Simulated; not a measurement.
# Property card for MgSe

MgSe:
```yaml
crystal:
  lattice:
    - [0.00000, 2.96855, 2.96855]
    - [2.96855, 0.00000, 2.96855]
    - [2.96855, 2.96855, 0.00000]
  atoms:
    - { symbol: Se, position: [0.75000, 0.75000, 0.75000] }
    - { symbol: Mg, position: [0.00000, 0.00000, 0.00000] }
```

Space group F-43m (No. 216), zinc blende; conventional cell a = b = c = 5.9371 Å, α = β = γ = 90.00°.

Method: PBEsol in a plane-wave PAW code. The cell and atoms are relaxed at this level. Other levels are named where they apply.

### Cell and energy

```
Quantity                                                       Value
-----------------------------------------------------  -------------
Volume per atom                                             26.16 Å³
Density                                                   3.28 g/cm³
Formation energy from the elements (no fitted shifts)  -1.21 eV/atom
```

### Electronic structure

```
Quantity                                                                                         Result
--------------------------------------------  ---------------------------------------------------------
Band gap                                                                               2.52 eV (direct)
Valence-band maximum                                                                               at Γ
Conduction-band minimum                                                                            at Γ
Electron effective mass                                                             0.18 mₑ (isotropic)
Hole effective mass, band 1 of 3 at the edge      1.2 along [100], 14 along [110], 3.0 along [111] (mₑ)
Hole effective mass, band 2 of 3 at the edge     1.2 along [100], 1.2 along [110], 3.0 along [111] (mₑ)
Hole effective mass, band 3 of 3 at the edge  0.22 along [100], 0.19 along [110], 0.18 along [111] (mₑ)
HSE06 gap on the PBEsol cell                                                                    3.64 eV
```

### Mechanics

```
Item                                                                                         Result
-----------------------------------------------------------  --------------------------------------
Bulk modulus (Birch–Murnaghan fit)                                                         475 kbar
Pressure derivative B′                                                                          4.1
Elastic constants (relaxed ions, GPa)                            C11 = 58.6, C12 = 42.0, C44 = 22.3
Mechanical stability                                         stable (all eigenvalues of C positive)
Hill bulk and shear moduli                                                        47.5 and 15.0 GPa
Young's modulus                                                                            40.7 GPa
Poisson's ratio                                                                                0.36
Debye temperature from the elastic constants                                                  242 K
Piezoelectric stress constants (proper, relaxed ions, C/m²)                 e14 = e25 = e36 = -0.23
```

### Dielectric response

```
Item                                                                    Result
--------------------------------------------------------  --------------------
Electronic dielectric constant ε∞ (DFPT)                                  4.76
Static dielectric constant ε0 (ions relaxed, cell fixed)                  7.25
Born charges (a third of the trace)                       Se -1.89, Mg +1.89 e
Largest static χ(2) component                                          11 pm/V
```

### Phonons

```
Item                                                                      Result
--------------------------------------------------  ----------------------------
Highest zone-centre frequency (without LO–TO term)                      270 cm⁻¹
Zone-centre stability                                     no imaginary mode at Γ
Dynamical stability on the path                     stable (no imaginary branch)
Zero-point energy                                                  34.6 meV/atom
Vibrational entropy at 300 K                             33.4 J/(K·mol of atoms)
```

A made-up cell: these elements were put on the sites of a structure type; the Crystallography Open Database copy checked does not list it. COD files the formula under space group No. 225. Its standing as an ambient phase is unchecked. The cell was relaxed with PBEsol under the symmetry of its start. Signs of piezoelectric constants follow the polarity of the cell as given. The references are the lowest solids computed at this level, not always the standard phases. Scalar-relativistic: spin–orbit coupling is off unless named, which matters more the heavier the elements.

Potentials: the later of the program's two PAW sets.
